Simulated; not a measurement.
## Notes on LiPH$_{2}$O$_{2}$

```yaml
crystal:
  lattice:
    - [-0.02996, 5.47966, 0.04368]
    - [4.62467, -2.76621, 0.02261]
    - [1.96116, -0.06267, -6.50006]
  atoms:
    - { symbol: Li, position: [0.26687, 0.99536, 0.00378] }
    - { symbol: Li, position: [0.75070, 0.00481, 0.99288] }
    - { symbol: P, position: [0.80644, 0.62599, 0.72894] }
    - { symbol: P, position: [0.17756, 0.36552, 0.27565] }
    - { symbol: H, position: [0.66838, 0.69285, 0.57642] }
    - { symbol: O, position: [0.95906, 0.30226, 0.41651] }
    - { symbol: H, position: [0.33509, 0.29651, 0.42552] }
    - { symbol: H, position: [0.02271, 0.69839, 0.58541] }
    - { symbol: O, position: [0.88946, 0.81933, 0.87201] }
    - { symbol: H, position: [0.08935, 0.16512, 0.15127] }
    - { symbol: O, position: [0.64411, 0.29723, 0.83126] }
    - { symbol: O, position: [0.35037, 0.72016, 0.15415] }
```

Method: r2SCAN, no spin polarisation; PAW, plane waves to 500 eV, 4×4×3 (shifted by 0.5, 0, 0 steps) mesh, fermi-dirac occupations (width 0.0346 eV), atoms fixed.

Forces: The largest is on O6: 8.26 eV/Å, components (-1.36, -6.87, -4.39). It makes 167° with the line to a nearest neighbour, P4 at 1.39 Å, pointing away from it.
Stress: The pressure is 3.6 GPa (compression positive), so with the atoms held at these fractions the cell would first expand; the forces are large, so a full relaxation may end otherwise. The principal stresses -2.7, 0.3, 13.3 GPa differ, so its shape would change too.
Electronic structure: The gap on the k mesh is 5.32 eV; the mesh may miss the band edges, so the true gap of this level can be smaller.
Formation energy: -1.24 eV an atom against the elements' usual phases (free molecules for gases, crystals otherwise, with no correction for O₂ or N₂), so it is bound against them; other compounds may still compete. Relaxing would lower it.
Charges: Bader charges in e: Li +0.91, P +3.39 to +3.56, H -0.66 to -0.52, O -1.62 to -1.55. In the mean P gives up most and O takes most.

Origin: a cell with a point defect, so it need not be a known compound. Caveats: an odd or shifted mesh can miss the band edges, so this level's true gap may be smaller; atoms or cell far from equilibrium.

The run behind this (12 atoms in its input) took 2.5 min (wall time) on 2 threads (processor not recorded). The program was a development build.
